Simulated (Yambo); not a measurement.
Material: a free-standing WSe2 monolayer (symmetry P-6m2, slab cell 16.3 Å high); a = b = 3.287 Å, c = 16.300 Å, α = β = 90.00°, γ = 120.00° (3 atoms in the cell). The layer was cut from Materials Project entry mp-1821 and relaxed with PBE+D3(BJ) in a cell 16.3 Å high, with the Coulomb interaction truncated along z.

With PBE (stringent potentials; Quantum ESPRESSO, PseudoDojo norm-conserving, 104 Ry, scalar-relativistic), the gap between the mesh's edge points (K → (0.167, 0.167)) is 1.650 eV.

Estimate the G0W0 gap between the same points from Yambo (6×6×1 Γ-centred k mesh, bands 20 to 122 and a 6 Ry block in the screening, 122 bands in G with the Bruneval-Gonze terminator, plasmon pole fitted at 27.2 eV, slab-truncated Coulomb interaction, stochastic integration of W near q = 0).

The correction is 0.665 eV, giving 2.315 eV, 1.4 times the PBE value.  Convergence of the G0W0 settings was not tested. Spin-orbit coupling is left out, which matters for elements this heavy: edges can move by tenths of an eV.
